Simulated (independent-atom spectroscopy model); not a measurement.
## Simulated characterisation of NaAlBr₄

Density 3.141 g/cm³ (from a DFT-relaxed cell); formula mass 370 g/mol; mass fractions Na 6.2 %, Al 7.3 %, Br 86.5 %.

**Photon attenuation.** Calculated by the mixture rule from the Elam, Ravel and Sieber tables (narrow beam).

```
hν (keV)  μ/ρ (cm²/g)  half-value layer (mm)  photo (%)  coherent (%)  incoherent (%)
   17.48        65.58                 0.0336       98.6           1.3             0.2
      50        3.732                  0.591       92.0           4.6             3.4
   59.54        2.315                  0.953       89.0           5.5             5.5
   140.5       0.3023                   7.30       52.7           9.2            38.1
     150       0.2691                   8.20       48.6           9.2            42.2
     182       0.1989                   11.1       36.9           8.7            54.4
     276       0.1250                   17.7       17.3           6.2            76.5
     356       0.1027                   21.5       10.2           4.6            85.2
     511      0.08238                   26.8        4.8           2.9            92.3
     704      0.06938                   31.8        2.6           1.8            95.6
```

**Photoelectron survey.** Simulated survey. Each area is atoms × Dirac-Hartree-Slater cross section × dipole angular factor (unpolarised light) × TPP-2M mean free path, with flat transmission and tabulated elemental binding energies, so there are no chemical shifts. The TPP-2M gap parameter is set to 0, which shortens the paths if the solid is an insulator. At this photon energy non-dipole terms are ignored and TPP-2M is extrapolated. Listed are full shells bound by more than 14 eV, with kinetic energy above 150 eV and area above 1 % of the strongest (a doublet is listed only if both partners pass the cuts on binding and kinetic energy, and then whole if its stronger partner passes 1 %); Auger lines and the 2s levels of N, O and F are left out, and shallow levels are bands in real solids.

Conditions: photon energy 5414.7 eV, 90° between source and analyser.

| binding energy (eV) | assignment | relative intensity |
| --- | --- | --- |
| 27.0 | Br 4s | 2.3 |
| 69.0 | Br 3d5/2 | 1.9 |
| 70.0 | Br 3d3/2 | 1.3 |
| 117.8 | Al 2s | 1.1 |
| 182.0 | Br 3p3/2 | 16.7 |
| 189.0 | Br 3p1/2 | 9.1 |
| 257.0 | Br 3s | 19.2 |
| 1070.8 | Na 1s | 8.5 |
| 1550.0 | Br 2p3/2 | 100.0 |
| 1559.0 | Al 1s | 14.6 |
| 1596.0 | Br 2p1/2 | 53.7 |
| 1782.0 | Br 2s | 87.3 |
